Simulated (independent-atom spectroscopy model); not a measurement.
# Photoelectron survey of EuBi₂BrO₄

Material: EuBi₂BrO₄, density 8.486 g/cm³ (from a cell in the Crystallography Open Database). Simulated without chemical shifts from Dirac-Slater cross sections, dipole angular factors and TPP-2M paths; analyser transmission is flat. The TPP-2M gap parameter is set to 0, which shortens the paths if the solid is an insulator. Listed are full shells bound by more than 14 eV, with kinetic energy above 150 eV and area above 1 % of the strongest (a doublet is listed only if both partners pass the cuts on binding and kinetic energy, and then whole if its stronger partner passes 1 %); Auger lines and the 2s levels of N, O and F are left out, and shallow levels are bands in real solids.

Conditions: photon energy 1486.7 eV, 90° between source and analyser.

Peaks as binding energy (eV) (assignment, relative intensity): 22.0 (Eu 5p, 3.4), 23.8 (Bi 5d5/2, 14.6), 26.9 (Bi 5d3/2, 10.1), 32.0 (Eu 5s, 1.2), 69.0 (Br 3d5/2, 6.5), 70.0 (Br 3d3/2, 4.5), 92.6 (Bi 5p3/2, 11.7), 119.0 (Bi 5p1/2, 4.5), 127.7 (Eu 4d5/2, 22.4), 133.0 (Eu 4d3/2, 15.5), 157.0 (Bi 4f7/2, 100.0), 159.3 (Bi 5s, 4.7), 162.3 (Bi 4f5/2, 78.3), 182.0 (Br 3p3/2, 13.3), 189.0 (Br 3p1/2, 6.8), 257.0 (Eu 4p3/2, 14.4), 257.0 (Br 3s, 6.3), 284.0 (Eu 4p1/2, 6.6), 360.0 (Eu 4s, 5.6), 440.1 (Bi 4d5/2, 84.0), 464.0 (Bi 4d3/2, 54.4), 532.0 (O 1s, 39.5), 678.8 (Bi 4p3/2, 34.6), 805.2 (Bi 4p1/2, 9.8), 939.0 (Bi 4s, 8.8), 1127.5 (Eu 3d5/2, 58.8), 1158.6 (Eu 3d3/2, 37.8).
